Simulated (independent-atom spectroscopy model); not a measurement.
Calculated for a thin film: kinematic factor at the mean atomic weight, Rutherford cross section in the laboratory frame with L'Ecuyer screening, area = atoms × cross section. Energy loss, isotope splitting and nuclear resonances are left out, resolution is ideal, and atoms about as light as the ion give no peak. Conditions: 2.3 MeV ⁴He ions, scattering angle 170°.

Q: Which composition gives this spectrum?

```tsv
energy (keV)	relative intensity
834	7.9
1848	47.3
2051	100.0
```

In this model the signal per atom, relative to the largest, is 0.0175 for the peak at 834, 0.315 for the peak at 1848, 1.00 for the peak at 2051.

A. La₂Ge₂O₇
B. La₂Ge₂O₉
C. La₅Ge₃O
D. La₂Ge₃O₉

A: D. Assignments: 834 O, 1848 Ge, 2051 La. Intensity over signal per atom gives O 7.9/0.0175 ≈ 450, Ge 47.3/0.315 ≈ 150, La 100.0/1.00 ≈ 100, in the ratio 9 : 3 : 2.
